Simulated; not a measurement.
Mg3Sb2 (La2O3 or Ni2Al3 type, P-3m1) at seven volumes, the unnamed program at the r²SCAN level (PAW), shape and atoms relaxed at each. One row is withheld.

```tsv
V (Å³/atom)	P (GPa)
23.823	5.27
24.609	3.24
25.394	1.49
26.180	0.00
26.965	-1.28
27.750	-2.37
28.536	?
```

Task: Fit the shown pressures and predict the withheld one.

Result: P = (3/2)B₀(x^(7/2) − x^(5/2))[1 + (3/4)(B′ − 4)(x − 1)] with x = (V₀/V)^(2/3). Least squares on the six rows gives V₀ = 26.180 Å³/atom, B₀ = 46.0 GPa, B′ = 4.14. At V = 28.536, x = 0.9442 and P = -3.32 GPa. The run itself gave -3.30 GPa.

The r²SCAN relaxation kept the symmetry of its start. Scalar-relativistic: spin–orbit coupling is off unless named, which matters more the heavier the elements.

Potentials: the later of the program's two PAW sets.
